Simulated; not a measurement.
RuF₂:
```yaml
crystal:
  lattice:
    - [3.05688, 0.00000, 0.00000]
    - [-1.52844, 2.64734, 0.00000]
    - [0.00000, 0.00000, 32.00000]
  atoms:
    - { symbol: F, position: [0.33333, 0.66667, 0.45741] }
    - { symbol: Ru, position: [0.00000, 0.00000, 0.50000] }
    - { symbol: F, position: [0.33333, 0.66667, 0.54259] }
```
The run is spin-polarised; directions of the spins, atom by atom: 0 ↑ 0.
Free-standing layer in the xy plane with vacuum along z and no interaction between images.

In-plane strain on the r²SCAN+D4-relaxed layer, atoms relaxed; plane-wave PAW r²SCAN+D4. Band edges on the k-mesh, from the upper vacuum level. Strained cells keep their symmetry and size, so buckling under compression is not allowed; words on stability below refer to the unstrained layer.

| strain x / y (%) | ΔE (meV/atom) | tension xx (N/m) | tension yy (N/m) | thickness (Å) | VBM (eV) | CBM (eV) |
|---|---|---|---|---|---|---|
| -4 / -4 | 24.4 | -3.95 | -3.95 | 2.85 | -8.01 | -6.79 |
| -2 / -2 | [?] | [?] | [?] | [?] | [?] | [?] |
| -1 / 0 | [?] | [?] | [?] | [?] | [?] | [?] |
| 0 / 0 | 0.0 | -0.01 | -0.01 | 2.73 | -7.61 | -6.34 |
| 1 / 0 | 0.5 | 0.55 | 0.23 | 2.71 | -7.53 | -6.34 |

Task: What belongs in the gaps?

Result: 
- -1 / 0, ΔE (meV/atom): 0.5
- -1 / 0, tension xx (N/m): -0.61
- -1 / 0, tension yy (N/m): -0.27
- -1 / 0, thickness (Å): 2.74
- -1 / 0, VBM (eV): -7.69
- -1 / 0, CBM (eV): -6.44
- -2 / -2, ΔE (meV/atom): 5.9
- -2 / -2, tension xx (N/m): -1.81
- -2 / -2, tension yy (N/m): -1.81
- -2 / -2, thickness (Å): 2.79
- -2 / -2, VBM (eV): -7.89
- -2 / -2, CBM (eV): -6.56

Space group P-6m2 (1H MX2-type). The layer was typed in or built on a layer type; whether it exists free-standing was not checked. Symmetry was held in the r²SCAN+D4 relaxation; its stability against distortions is not shown here. Magnetic state: ferromagnetic, chosen from 2 collinear starts compared on coarse meshes (ties went to the first, and starts can fall back to one state), not a proven ground state. Both ended with high-spin Ru; no low-spin state was compared. Other orbital occupations within this spin state were not tried. No Hubbard U is applied. Spin–orbit coupling is left out wherever it is not named.

Potentials: the later of the program's two PAW sets.
